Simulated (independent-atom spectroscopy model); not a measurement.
Photoelectron survey of PbSO₃

Material: PbSO₃, density 6.458 g/cm³ (from a cell in the Crystallography Open Database). Simulated without chemical shifts from Dirac-Slater cross sections, dipole angular factors and TPP-2M paths; analyser transmission is flat. The TPP-2M gap parameter is set to 0, which shortens the paths if the solid is an insulator. Listed are full shells bound by more than 14 eV, with kinetic energy above 150 eV and area above 1 % of the strongest (a doublet is listed only if both partners pass the cuts on binding and kinetic energy, and then whole if its stronger partner passes 1 %); Auger lines and the 2s levels of N, O and F are left out, and shallow levels are bands in real solids.

Input settings:

```yaml
task: "xps"
elements: ["Pb", "S", "O"]
counts: [1, 1, 3]
density: 6.458   # g/cm^3
photon_energy: 1486.7   # eV
source_analyser_angle: 90   # deg
valence_electrons: 28
tpp_gap_parameter: 0.0   # eV
```

Conditions: photon energy 1486.7 eV, 90° between source and analyser.

Peaks as binding energy (eV) (assignment, relative intensity): 18.1 (Pb 5d5/2, 14.1), 20.7 (Pb 5d3/2, 9.8), 83.3 (Pb 5p3/2, 11.9), 106.4 (Pb 5p1/2, 4.7), 136.9 (Pb 4f7/2, 100.0), 141.7 (Pb 4f5/2, 78.3), 147.0 (Pb 5s, 5.0), 162.5 (S 2p3/2, 8.8), 163.6 (S 2p1/2, 4.5), 230.9 (S 2s, 12.9), 412.2 (Pb 4d5/2, 89.6), 434.3 (Pb 4d3/2, 58.4), 532.0 (O 1s, 63.6), 643.5 (Pb 4p3/2, 37.7), 761.9 (Pb 4p1/2, 11.2), 891.8 (Pb 4s, 10.0).

Task: How do the shares of the listed intensity compare with the atomic fractions?

Result: Pb: 82.7 % of the intensity, 20.0 % of the atoms; O: 12.2 % of the intensity, 60.0 % of the atoms; S: 5.0 % of the intensity, 20.0 % of the atoms. Subshell cross sections and mean free paths differ from peak to peak.
